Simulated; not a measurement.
LiI (rock salt, Fm-3m) at seven volumes, HSE06 (plane waves, PAW), scaled uniformly. One row is withheld.

| V (Å³/atom) | P (GPa) | gap on the k-mesh (eV) |
|---|---|---|
| 24.408 | 2.40 | 5.33 |
| 25.212 | ? | ? |
| 26.017 | 0.67 | 5.32 |
| 26.822 | -0.01 | 5.32 |
| 27.626 | -0.58 | 5.22 |
| 28.431 | -1.06 | 5.11 |
| 29.236 | -1.47 | 5.00 |

Question: Fit the shown pressures and predict the withheld one.

Answer: P = (3/2)B₀(x^(7/2) − x^(5/2))[1 + (3/4)(B′ − 4)(x − 1)] with x = (V₀/V)^(2/3). Least squares on the six rows gives V₀ = 26.812 Å³/atom, B₀ = 20.7 GPa, B′ = 4.52. At V = 25.212, x = 1.0419 and P = 1.46 GPa. The run itself gave 1.46 GPa.

Question: Do the same for the gap.

Answer: A parabola in y = ln(V/V₀) gives E_g = 5.30 + (-2.0)y + (-17)y² eV; at y = -0.0615 that is 5.35 eV. The run gave 5.33 eV. The parabola is only a rough form here: the gap is almost flat below V₀ and falls steadily above it, since the conduction-band minimum moves from X to Γ on expansion. The fit smooths over this kink.

The cell was relaxed with HSE06 under the symmetry of its start. Spin–orbit coupling is left out wherever it is not named.

Potentials: the later of the program's two PAW sets.
